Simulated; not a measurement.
SiGe (R-3m), relaxed and computed with several functionals (plane waves, PAW).

```csv
functional,a (Å),c (Å),V (Å³/atom),gap (eV),ΔH_f (eV/atom),B₀ by P(V) fit (GPa),electron conductivity mass (mₑ)
r²SCAN,3.924,19.197,21.33,0.65,0.01,84.3,0.21
PBE,(withheld),(withheld),(withheld),(withheld),(withheld),(withheld),(withheld)
PBEsol,3.921,19.175,21.27,0.33,0.01,80.8,0.19
```

Fill in the missing entries.


- PBE, a (Å): 3.963
- PBE, c (Å): 19.384
- PBE, V (Å³/atom): 21.97
- PBE, gap (eV): 0.38
- PBE, ΔH_f (eV/atom): 0.02
- PBE, B₀ by P(V) fit (GPa): 73.6
- PBE, electron conductivity mass (mₑ): 0.17

Typed or built starts, not in the databases checked: SiGe, R-3m (Si on 6c, Ge on 6c). All cells were relaxed under the symmetry of their starts (and spin orders); stability against distortions was not tested throughout. Scalar-relativistic: spin–orbit coupling is off unless named, which matters more the heavier the elements.

Potentials: the earlier of the program's two PAW sets. The files were generated under PBE; for other functionals the program regenerates the frozen cores, and for LDA and PBEsol the local potential too.

The program is a plane-wave DFT code.

Formation energies count from the lowest solids of the elements computed at the same level, not from gases.
